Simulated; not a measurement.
Relaxed-ion elastic tensor of HfO$_{2}$ in space group P2_1/c (No. 14; Hf on 4e, O on 4e, O on 4e) in GPa (Voigt order), DFT-PBEsol with PAW potentials; density 10.19 g/cm³, 11.43 Å³ per atom.

```
      1     2     3     4     5     6
-  ----  ----  ----  ----  ----  ----
1   325   173  95.1   0.0  48.0   0.0
2   173   422   160   0.0  -8.4   0.0
3  95.1   160   270   0.0  13.0   0.0
4   0.0   0.0   0.0  94.0   0.0  -9.9
5  48.0  -8.4  13.0   0.0  95.7   0.0
6   0.0   0.0   0.0  -9.9   0.0   140
```

Question: Is the crystal mechanically stable?

Answer: Yes: the smallest eigenvalue of C is 77.4 GPa.

Question: Work out the Voigt, Reuss and Hill averages.

Answer: K_V = 208, K_R = 185, K_H = 196; G_V = 105, G_R = 95.7, G_H = 101 GPa.

Question: Give Young's modulus, Poisson's ratio, Pugh's ratio and the universal anisotropy index.

Answer: E = 9KG/(3K + G) = 258 GPa; ν = 0.28; K/G = 1.95 (ductile by the Pugh limit of 1.75); A_U = 5G_V/G_R + K_V/K_R − 6 = 0.63.

Question: Estimate the sound speeds and the Debye temperature.

Answer: v_l = √((K + 4G/3)/ρ) = 5690 m/s, v_t = √(G/ρ) = 3140 m/s, mean 3500 m/s; Θ = (h/k)(3n/4πV)^(1/3) v_m = 463 K.

Question: How much does each axis shrink under pressure?

Answer: Linear compressibilities β_i = Σ_j S_ij (j = 1 to 3): x 2.3, y 0.35, z 2.8 per TPa.

Symmetry was held in the PBEsol relaxation. The run is not spin-polarised. Scalar-relativistic: spin–orbit coupling is off unless named, which matters more the heavier the elements.

Potentials: the earlier of the program's two PAW sets. The files were generated under PBE; for other functionals the program regenerates the frozen cores, and for LDA and PBEsol the local potential too.
